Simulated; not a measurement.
Input:

TiS$_{2}$:
```cif
data_S2Ti
_chemical_formula_sum 'Ti1 S2'
_space_group_name_H-M_alt 'P 1'
_space_group_IT_number 1
_cell_length_a 3.41531
_cell_length_b 3.41531
_cell_length_c 5.79030
_cell_angle_alpha 90.000
_cell_angle_beta 90.000
_cell_angle_gamma 120.000
loop_
_space_group_symop_operation_xyz
  'x, y, z'
loop_
_atom_site_label
_atom_site_type_symbol
_atom_site_fract_x
_atom_site_fract_y
_atom_site_fract_z
_atom_site_occupancy
Ti1 Ti 0.00000 0.00000 0.00000 1
S1 S 0.33333 0.66667 0.24214 1
S2 S 0.66667 0.33333 0.75786 1
```

This is the r²SCAN+D4-relaxed structure.

All from plane-wave PAW r²SCAN+D4, unless another level is named. Estimate the zero-point energy.

42.5 meV/atom.

And the Debye temperature from the elastic constants?

366 K.

What about the vibrational entropy at 300 K?

27.9 J/(K·mol of atoms).

Space group P-3m1 (CdI2 type). The cell was relaxed with r²SCAN+D4 under the symmetry of its start; phonons on a q-mesh show no instability. The run is not spin-polarised.

Potentials: the earlier of the program's two PAW sets.
